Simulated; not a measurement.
A plane-wave DFT run (scalar-relativistic PAW potentials unless the input names others): input and command.

```yaml
crystal:
  lattice:
    - [0.0, 6.168076, 6.168076]
    - [6.168076, 0.0, 6.168076]
    - [6.168076, 6.168076, 0.0]
  atoms:
    - { symbol: Cs, position: [0.75, 0.75, 0.75], spin: 2.0 }
    - { symbol: Cs, position: [0.25, 0.25, 0.25] }
    - { symbol: Tl, position: [0.5, 0.5, 0.5] }
    - { symbol: Ga, position: [0.0, 0.0, 0.0] }
    - { symbol: I, position: [0.770101, 0.229899, 0.229899] }
    - { symbol: I, position: [0.229899, 0.229899, 0.770101] }
    - { symbol: I, position: [0.229899, 0.770101, 0.770101] }
    - { symbol: I, position: [0.229899, 0.770101, 0.229899] }
    - { symbol: I, position: [0.770101, 0.229899, 0.770101] }
    - { symbol: I, position: [0.770101, 0.770101, 0.229899] }
basis:
  ecutwfc: 420
kpoints:
  mp_grid: { grid: [4, 4, 4] }
hamiltonian:
  xc: pbe
scf:
  occupations: { method: gaussian, width: 0.05 }
  max_iter: 75
output:
  forces: true
  eigenvalues: true
  stress: true
```

```bash
dft run input.yaml --threads 2 --pin off --max-ram 5120MiB --backend cpu --events-out ev --progress --plain --runs-dir out
```

Question: What will the program do with this input?

Answer: The program refuses it, because of a moment without spin polarisation (crystal.atoms[0].spin: not typed → 2.0). Without that key it is accepted.

Abridged log:
```
Error: inconsistent input (magnetization.spin_polarized): false but per-atom `spin:`, `per_species`, `initial_magnetization`, `magnetic_field`, or `spin_locking` is set
```